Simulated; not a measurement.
An input for a plane-wave PAW code:

```yaml
crystal:
  lattice:
    - [-2.3184973818, 2.3184973818, 3.7407255624]
    - [2.3184973818, -2.3184973818, 3.7407255624]
    - [2.3184973818, 2.3184973818, -3.7407255624]
  atoms:
    - { symbol: Th, position: [0.0, 0.0, 0.0] }
    - { symbol: Ti, position: [0.75, 0.25, 0.5] }
    - { symbol: Ti, position: [0.25, 0.75, 0.5] }
    - { symbol: Ti, position: [0.5, 0.5, 0.0] }
basis:
  ecutwfc: 420
  ecutrho_ratio: 4
kpoints:
  mp_grid: { grid: [10, 10, 10] }
hamiltonian:
  xc: pbesol
scf:
  occupations: { method: gaussian, width: 0.05 }
output:
  forces: true
  stress: true
  eigenvalues: true
relax:
  f_tol: 0.01
  max_steps: 40
  cell: { stress_tol: 0.1, fix: [volume] }
```

Launched as:
```sh
dft run input.yaml --threads 4 --pin off --max-ram 4096MiB --backend cpu --events-out ev --progress --plain --runs-dir out
```

The chain of runs began from a structure of the Materials Project database, expanded in volume; all values here are this work's own. Such entries can be computed or ordered models and not known phases.

Task: What will the run give?

Result: Energy lowered by 0.1 meV/atom, pressure -3.4 GPa, gap on the mesh zero (metallic) (PBEsol, scalar-relativistic).

What the program printed, in part:

```
Pseudopotentials: kind: paw
Pseudopotential: Th, paw, valence charge 12, recommended cutoff 420 eV (normal), Th.paw
Pseudopotential: Ti, paw, valence charge 12, recommended cutoff 420 eV (normal), Ti.paw
Crystal: 4 atoms, lattice volume = 80.432 Å³
Basis set: ecut = 420 eV, 1597 PW (Γ), exchange–correlation on 72×72×72 points (8 copies of the dense FFT grid, shifted against one another)
Bands: 29, of which v1, the nominal top of the filled ones, is band 24 counted from 1 (23 counted from 0)
Symmetry: 16 space group operations
Space group: I4/mmm (ITA 139), of the structure as read, at distance tolerance 4.3e-5 Å
k-points: 102 of 1000
Initial density: superposition of atomic densities (neutral atoms: chi_scale 0, normalization atom), corrected by the library's trained network
Initial wavefunctions: pseudopotential atomic-orbital guess
Functional: x = pbesol(κ = 0.804, μ = 0.12346), c = pbesol(β = 0.046)
```

SCF trace (energy estimate counted from the last row; the run made several SCF loops, for ionic steps, more bands or searches for a lower state, numbered loop.iteration):
| iteration | ΔE (eV) | density residual (eV) |
| --- | --- | --- |
| 1.1 | -0.009 | 5.49e-2 |
| 1.2 | -6.9e-04 | 7.29e-3 |
| 1.3 | 1.3e-04 | 9.13e-4 |
| 1.4 | 2.0e-04 | 1.05e-4 |
| 1.5 | 2.1e-04 | 3.57e-6 |
| 1.6 | 2.2e-04 | 1.40e-7 |
| 1.7 | 2.2e-04 | 4.46e-9 |
| 2.1 | -2.8e-05 | 3.23e-4 |
| 2.2 | -5.0e-06 | 1.86e-5 |
| 2.3 | 0.000 | 2.50e-6 |
| 2.4 | 0.000 | 2.07e-7 |
| 2.5 | 0.000 | 8.37e-9 |
| 2.6 | 0.000 | 1.61e-9 |
| … | … | … |
| 3.5 | 0.000 | 7.26e-12 |
| 3.6 | 0.000 | 9.83e-13 |
| 3.7 | 0.000 | 1.82e-13 |
| 3.8 | 0.000 | 6.96e-15 |

```
SCF converged after 8 iterations
Free energy (F): -20477.264973 eV
E sigma→0 (E₀):  -20477.261718 eV
Entropy (-TS):   -0.006508 eV (-1.627 meV/atom)
Fermi energy:    14.664068 eV
--- Forces (eV/Å), atoms counted from 1 ---
  atom   1  Th     0.00000000     0.00000000     0.00000000
  atom   2  Ti     0.00000000     0.00000000     0.00000000
  atom   3  Ti     0.00000000     0.00000000     0.00000000
  atom   4  Ti     0.00000000     0.00000000     0.00000000
--- Stress (GPa, compression-positive) ---
       -3.395817       0.000000       0.000000
        0.000000      -3.395817       0.000000
        0.000000       0.000000      -3.280979
  P = ⅓ Tr σ = -3.3575 GPa (-33.575 kbar)
--- Relaxed structure (2 steps of the walk, 2 accepted, 1 SCFs on fresh bases) ---
  F+E_penalty+E_count = -20477.26497260 eV   max|allowed force component| = 1.995e-17 eV/Å   (the final SCF, on the basis selected at the relaxed cell)
  cell:  # Å, volume = 80.4320 Å³
    - [-2.31553, 2.31553, 3.75032]
    - [2.31553, -2.31553, 3.75032]
    - [2.31553, 2.31553, -3.75032]
  atoms:
    - { symbol: Th, position: [0.00000, 0.00000, 0.00000] }
    - { symbol: Ti, position: [0.75, 0.25000, 0.50000] }
    - { symbol: Ti, position: [0.25000, 0.75, 0.50000] }
    - { symbol: Ti, position: [0.50000, 0.50000, 0.00000] }
```

It took about 50 core-seconds on a shared host.

Scalar-relativistic only: spin–orbit splittings of the heavy atoms' levels are missing.
